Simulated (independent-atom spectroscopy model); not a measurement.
Simulated ion backscattering from a thin film (Rutherford cross sections with L'Ecuyer screening, mean atomic weights, no energy loss or resonances); ideal resolution, and atoms about as light as the ion give no peak. Conditions: 0.2 MeV ¹H ions, scattering angle 160°.

Task: Which composition gives this spectrum?

```csv
energy (keV),relative intensity
187.1,11.7
189.1,99.9
194.5,100.0
```

In this model the signal per atom, relative to the largest, is 0.234 for the peak at 187.1, 0.285 for the peak at 189.1, 1.00 for the peak at 194.5.

A. PrGa₂Ni
B. PrGaNi
C. Pr₂Ga₇Ni
D. PrGa₂Ni₃

Result: C. Assignments: 187.1 Ni, 189.1 Ga, 194.5 Pr. Intensity over signal per atom gives Ni 11.7/0.234 ≈ 50, Ga 99.9/0.285 ≈ 350, Pr 100.0/1.00 ≈ 100, in the ratio 1 : 7 : 2.
